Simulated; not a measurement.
MoSe₂ in space group R3m (No. 160; Mo on 3a, Se on 3a, Se on 3a) at seven volumes, PBE+D3(BJ) in a plane-wave PAW code, shape and atoms relaxed at each. One row is withheld.

```
V (Å³/atom)  P (GPa)  gap on the k-mesh (eV)
-----------  -------  ----------------------
17.919          6.86                    0.40
18.510          3.92                    0.53
19.101             ?                       ?
19.691          0.00                    0.75
20.282         -1.13                    0.87
20.873         -1.85                    0.98
21.464         -2.27                    1.10
```

Question: Fit the shown pressures and predict the withheld one.

Answer: P = (3/2)B₀(x^(7/2) − x^(5/2))[1 + (3/4)(B′ − 4)(x − 1)] with x = (V₀/V)^(2/3). Least squares on the six rows gives V₀ = 19.699 Å³/atom, B₀ = 44.8 GPa, B′ = 11.03. At V = 19.101, x = 1.0208 and P = 1.63 GPa. The run itself gave 1.66 GPa.

Question: Do the same for the gap.

Answer: A parabola in y = ln(V/V₀) gives E_g = 0.76 + (3.8)y + (2)y² eV; at y = -0.0308 that is 0.64 eV. The run gave 0.64 eV.

The workflow started from a Materials Project entry (that database holds measured and hypothetical structures alike); the Crystallography Open Database copy checked does not list it. It is not the phase usual at ambient conditions (space group No. 194). Symmetry was held in the PBE+D3(BJ) relaxation; of distortions, only those at the zone centre were tested. No spin polarisation was allowed. Scalar-relativistic: spin–orbit coupling is off unless named, which matters more the heavier the elements.

Potentials: the later of the program's two PAW sets.
